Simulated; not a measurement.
A relaxation computed with an electronic-structure code, from input to last step.

```yaml
crystal:
  lattice:
    - [4.3870876698, 0.0, 0.0]
    - [-2.1935438349, 3.7993293707, 0.0]
    - [0.0, 0.0, 7.6643504857]
  atoms:
    - { symbol: Ag, position: [0.3333333333, 0.6666666667, 0.25] }
    - { symbol: Ag, position: [0.6666666667, 0.3333333333, 0.75] }
    - { symbol: Pt, position: [0.0, 0.0, 0.25] }
    - { symbol: Pt, position: [0.0, 0.0, 0.75] }
    - { symbol: Pt, position: [0.3333333333, 0.6666666667, 0.5833] }
    - { symbol: Pt, position: [0.6666666667, 0.3333333333, 0.0833] }
    - { symbol: Pt, position: [0.3333333333, 0.6666666667, 0.9167] }
    - { symbol: Pt, position: [0.6666666667, 0.3333333333, 0.4167] }
basis:
  ecutwfc: 420
kpoints:
  mp_grid: { grid: [6, 6, 2] }
hamiltonian:
  xc: pbe
scf:
  occupations: { method: gaussian, width: 0.1 }
  lower_state_search: "off"
output:
  forces: true
  stress: true
  eigenvalues: true
relax:
  adjacent_minimum: "off"
  f_tol: 0.04
  max_steps: 70
  cell: { stress_tol: 0.4 }
```

```bash
dft run input.yaml --threads 1 --pin off --max-ram 2560MiB --backend cpu --events-out ev --progress --plain --runs-dir out
```

All numbers below come from DFT PBE, scalar-relativistic, plane waves, PAW.

Of 5 frames 5 are shown, positions in Å and forces in eV/Å; the SCF threshold varies from step to step. Steps run on the plane waves of an earlier cell, with a Pulay correction in the pressure. The basis is chosen afresh for the last frame, the zero of the energies, and at times for earlier ones too; energy and pressure step there, also at an unchanged geometry.

```xyz
8
Lattice="4.3871 0.0000 0.0000 -2.1935 3.7993 0.0000 0.0000 0.0000 7.6643" Properties=species:S:1:pos:R:3:forces:R:3 pbc="T T T" step=1 free_energy_over_end_meV_per_atom=72.75 pressure_GPa=16.65
Ag    0.0000    2.5329    1.9161    0.0000    0.0000    0.0000
Ag    2.1935    1.2664    5.7483    0.0000    0.0000    0.0000
Pt    0.0000    0.0000    1.9161    0.0000    0.0000    0.0000
Pt    0.0000    0.0000    5.7483    0.0000    0.0000    0.0000
Pt    0.0000    2.5329    4.4706    0.0000    0.0000   -0.4026
Pt    2.1935    1.2664    0.6384    0.0000    0.0000   -0.4026
Pt    0.0000    2.5329    7.0259    0.0000    0.0000    0.4026
Pt    2.1935    1.2664    3.1937    0.0000    0.0000    0.4026
8
Lattice="4.4975 0.0000 0.0000 -2.2487 3.8949 0.0000 0.0000 0.0000 8.0380" Properties=species:S:1:pos:R:3:forces:R:3 pbc="T T T" step=2 free_energy_over_end_meV_per_atom=6.27 pressure_GPa=-3.48
Ag    0.0000    2.5966    2.0095    0.0000    0.0000    0.0000
Ag    2.2487    1.2983    6.0285    0.0000    0.0000    0.0000
Pt    0.0000    0.0000    2.0095    0.0000    0.0000    0.0000
Pt    0.0000    0.0000    6.0285    0.0000    0.0000    0.0000
Pt    0.0000    2.5966    4.6762    0.0000    0.0000    0.2073
Pt    2.2487    1.2983    0.6572    0.0000    0.0000    0.2073
Pt    0.0000    2.5966    7.3809    0.0000    0.0000   -0.2073
Pt    2.2487    1.2983    3.3618    0.0000    0.0000   -0.2073
8
Lattice="4.4625 0.0000 0.0000 -2.2312 3.8646 0.0000 0.0000 0.0000 8.0271" Properties=species:S:1:pos:R:3:forces:R:3 pbc="T T T" step=3 free_energy_over_end_meV_per_atom=0.90 pressure_GPa=-0.66
Ag    0.0000    2.5764    2.0068    0.0000    0.0000    0.0000
Ag    2.2312    1.2882    6.0204    0.0000    0.0000    0.0000
Pt    0.0000    0.0000    2.0068    0.0000    0.0000    0.0000
Pt    0.0000    0.0000    6.0204    0.0000    0.0000    0.0000
Pt    0.0000    2.5764    4.6743    0.0000    0.0000    0.0682
Pt    2.2312    1.2882    0.6607    0.0000    0.0000    0.0682
Pt    0.0000    2.5764    7.3664    0.0000    0.0000   -0.0682
Pt    2.2312    1.2882    3.3528    0.0000    0.0000   -0.0682
8
Lattice="4.4502 0.0000 0.0000 -2.2251 3.8540 0.0000 0.0000 0.0000 8.0430" Properties=species:S:1:pos:R:3:forces:R:3 pbc="T T T" step=4 free_energy_over_end_meV_per_atom=0.47 pressure_GPa=0.01
Ag    0.0000    2.5693    2.0108    0.0000    0.0000    0.0000
Ag    2.2251    1.2847    6.0323    0.0000    0.0000    0.0000
Pt    0.0000    0.0000    2.0108    0.0000    0.0000    0.0000
Pt    0.0000    0.0000    6.0323    0.0000    0.0000    0.0000
Pt    0.0000    2.5693    4.6860    0.0000    0.0000    0.0057
Pt    2.2251    1.2847    0.6644    0.0000    0.0000    0.0057
Pt    0.0000    2.5693    7.3786    0.0000    0.0000   -0.0057
Pt    2.2251    1.2847    3.3571    0.0000    0.0000   -0.0057
8
Lattice="4.4502 0.0000 0.0000 -2.2251 3.8540 0.0000 0.0000 0.0000 8.0430" Properties=species:S:1:pos:R:3:forces:R:3 pbc="T T T" step=5 free_energy_over_end_meV_per_atom=0.00 pressure_GPa=-0.02
Ag    0.0000    2.5693    2.0108    0.0000    0.0000    0.0000
Ag    2.2251    1.2847    6.0323    0.0000    0.0000    0.0000
Pt    0.0000    0.0000    2.0108    0.0000    0.0000    0.0000
Pt    0.0000    0.0000    6.0323    0.0000    0.0000    0.0000
Pt    0.0000    2.5693    4.6860    0.0000    0.0000    0.0057
Pt    2.2251    1.2847    0.6644    0.0000    0.0000    0.0057
Pt    0.0000    2.5693    7.3786    0.0000    0.0000   -0.0057
Pt    2.2251    1.2847    3.3571    0.0000    0.0000   -0.0057
```

The start puts this composition into another compound's structure type, which needn't suit it. At the end the space group is P6_3/mmc (tolerance 0.05 Å).

Time: 44 s on 1 thread of Intel(R) Xeon(R) Platinum 8375C CPU @ 2.90GHz (Ice Lake), with other jobs on the host, peak memory 0.53 GiB.

The k mesh is coarse. Spin–orbit coupling is left out, which can shift energies with elements as heavy as these.